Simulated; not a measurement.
Starting cell, As (A7 type, space group R-3m):

```
As
1.0
    1.87270     1.08120     3.25149
   -1.87270     1.08120     3.25149
    0.00000    -2.16240     3.25149
As
2
Direct
  0.23274   0.23274   0.23274
  0.76726   0.76726   0.76726
```

In this cell atom 2 (As, nearest neighbour As at 2.517 Å; its periodic images, 3.7 Å or more away, move with it) is moved by s along Cartesian [110], unit vector (0.707, 0.707, 0.000); all other atoms and the cell stay fixed.

Calculation: PBEsol-D3(BJ) (plane waves to 420 eV, PAW, scalar-relativistic). k mesh 12×12×12 (Γ-centred), Fermi-Dirac smearing 0.05 eV. The energy includes the smearing's −TS. With partly filled bands, energies and forces of such displacements shift with the k mesh and the smearing. As was relaxed with its symmetry unable to fall. The zero of ΔE is the undisplaced structure. The last digit holds for this mesh only.

```
s (Å)   ΔE (meV/cell)
------  -------------
-0.250          125.7
-0.200           76.3
-0.150           41.3
-0.100       withheld
-0.050            4.3
0.000             0.0
0.050             3.8
0.100            14.8
0.150            32.0
0.200            56.6
0.250            90.5
```

**Question.** Fit a polynomial form (powers 2, 3, 4) to the given rows and predict ΔE at s = -0.100.

**Answer.** Least squares on the 10 given rows: ΔE = (1559)·s² + (-1156)·s³ + (2709)·s⁴, in meV/cell with s in Å; root-mean-square residual 0.51 meV/cell. At -0.100 the fit gives 17.0 meV/cell; the calculation gives 17.8 meV/cell, so the interpolation is off by -0.8 (-4.5 %). The quadratic term alone would give 15.6 meV/cell.

(For displaced atoms, the force is minus the slope of the energy, and its curvature is a force constant, which sets phonon frequencies.)
